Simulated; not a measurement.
## How far is this Al3C2 from the hull?

Theory: DFT PBE, scalar-relativistic, plane waves, PAW. All cells share a 420 eV cutoff and Γ-centred k meshes spaced at most about 0.3 Å⁻¹ (about 0.25 or finer for metals, 2π included). No spin polarisation.

Formation energies are uncorrected and refer to the elements' standard structures at the same level.

All energies are static (0 K, no zero-point motion). No dispersion correction is applied, so the spacing and binding between layers, chains or molecules are poorly described (Al3C2 P-3m1). In Al3C2 P-3m1 an odd number of electrons in the primitive cell allows no gap without spin; a larger cell or a magnetic state could open one. The reference form of C is held partly by dispersion forces, which this level lacks.

The competitors are the elements and 1 reference phase of this chemical system (from databases or known types: Al4C3), relaxed at the same level; other known phases may be missing.

The candidate was reached from: Ga3Ni2 type (P-3m1).

Space group P-3m1 (No. 164). a = 3.138 Å, b = 3.138 Å, c = 6.833 Å, α = 90.00°, β = 90.00°, γ = 120.00°
```tsv
atom	site	symmetry	x	y	z
Al	1a	-3m.	0.0000	0.0000	0.0000
Al	2d	3m.	0.3333	0.6667	0.6902
C	2d	3m.	0.3333	0.6667	0.1835
```

Question: Where does it stand against these competitors?

Answer: Not stable. Its formation energy is 0.219 eV/atom. The lowest competing mixture at this composition is this:

```json
{"phase": "Al", "space group": "-", "source": "element", "share of atoms": "0.0667", "ΔE_f (eV/atom)": "0.000"}
{"phase": "Al4C3", "space group": "R-3m (No. 166)", "source": "COD", "share of atoms": "0.9333", "ΔE_f (eV/atom)": "-0.089"}
```

The mixture lies at -0.083 eV/atom, and the candidate lies 0.30 eV/atom above it. The candidate matches no cell in the subsets of the Crystallography Open Database and the Materials Project at hand. The margin is far too high for a likely synthesis.
